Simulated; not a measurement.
Sr2ZrTiO6:
```cif
data_O6Sr2TiZr
_chemical_formula_sum 'Sr2 O6 Ti1 Zr1'
_space_group_name_H-M_alt 'P 1'
_space_group_IT_number 1
_cell_length_a 4.03105
_cell_length_b 4.03105
_cell_length_c 7.99493
_cell_angle_alpha 90.000
_cell_angle_beta 90.000
_cell_angle_gamma 90.000
loop_
_space_group_symop_operation_xyz
  'x, y, z'
loop_
_atom_site_label
_atom_site_type_symbol
_atom_site_fract_x
_atom_site_fract_y
_atom_site_fract_z
_atom_site_occupancy
Sr1 Sr 0.00000 0.00000 0.76418 1
O1 O 0.50000 0.50000 0.76172 1
Ti1 Ti 0.50000 0.50000 0.00000 1
O2 O 0.50000 0.00000 0.00000 1
O3 O 0.00000 0.50000 0.00000 1
Sr2 Sr 0.00000 0.00000 0.23582 1
O4 O 0.50000 0.50000 0.23828 1
Zr1 Zr 0.50000 0.50000 0.50000 1
O5 O 0.50000 0.00000 0.50000 1
O6 O 0.00000 0.50000 0.50000 1
```

Relaxed with PBEsol.

Question: Decompose the optical modes at the zone centre into irreducible representations, and say which are infrared and Raman allowed.

Answer: Point group 4/mmm: Γ_opt = 2A1g + 5A2u + 2B2u + 2Eg + 7Eu. Infrared: A2u, Eu. Raman: A1g, Eg.

Question: Assign frequencies (DFPT, PBEsol in a plane-wave PAW code; without the LO–TO term).

Answer: Eu 212i, B2u 122i, A2u 118i, Eu 38i, Eg 72, Eu 114, Eu 150, A2u 152, A1g 153, Eu 207, A2u 248, Eg 268, B2u 279, Eu 455, A2u 494, A2u 555, Eu 641, A1g 774 cm⁻¹.

Subscripts of B labels follow the axes of the standard setting.

Space group P4/mmm. The start of the workflow was typed in or built on a structure type; neither database checked (COD, Materials Project) lists it. Whether it is the stable phase at ambient conditions was not checked. The PBEsol relaxation kept the symmetry of its start. At this level the phase is dynamically unstable (imaginary phonons). The workflow began spin-polarised and lost its moments.

Potentials: the earlier of the program's two PAW sets. The files were generated under PBE; for other functionals the program regenerates the frozen cores, and for LDA and PBEsol the local potential too.
